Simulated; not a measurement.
RbVF3:
```xyz
10
Lattice="0.0000 4.1700 4.1700 4.1700 0.0000 4.1700 4.1700 4.1700 0.0000" Properties=species:S:1:pos:R:3 pbc="T T T"
Rb     2.0850     2.0850     2.0850
V      4.1700     4.1700     4.1700
F      2.0850     4.1700     4.1700
F      4.1700     2.0850     4.1700
F      4.1700     4.1700     2.0850
Rb     6.2551     6.2551     6.2551
V      0.0000     0.0000     0.0000
F      6.2551     4.1700     4.1700
F      4.1700     6.2551     4.1700
F      4.1700     4.1700     6.2551
```
The run is spin-polarised; directions of the spins, atom by atom: 0 ↑ 0 0 0 0 ↓ 0 0 0.

Relaxed with r²SCAN.

Q: Give the Bader charges and basin volumes of the independent atoms, plane-wave PAW r²SCAN.

A: 

| atom | Bader charge (e) | Bader volume (Å³) |
|---|---|---|
| Rb1 | +0.90 | 22.1 |
| V2 | +1.60 | 10.1 |
| F3 | -0.83 | 13.4 |

Space group Pm-3m (cubic perovskite). The first step of the workflow began from a Materials Project structure, measured or hypothetical; the Crystallography Open Database files this formula in space group No. 221, but the cells were not matched. Whether it is the stable phase at ambient conditions was not checked. The r²SCAN relaxation kept the symmetry of its start, as lowered by the spin order; its stability against distortions is not shown here. Spin order of the final state: antiferromagnetic, chosen from 3 collinear starts compared on coarse meshes (ties went to the first, and starts can fall back to one state), not a proven ground state. Other orbital occupations within this spin state were not tried. No Hubbard U is applied.

Potentials: the later of the program's two PAW sets.
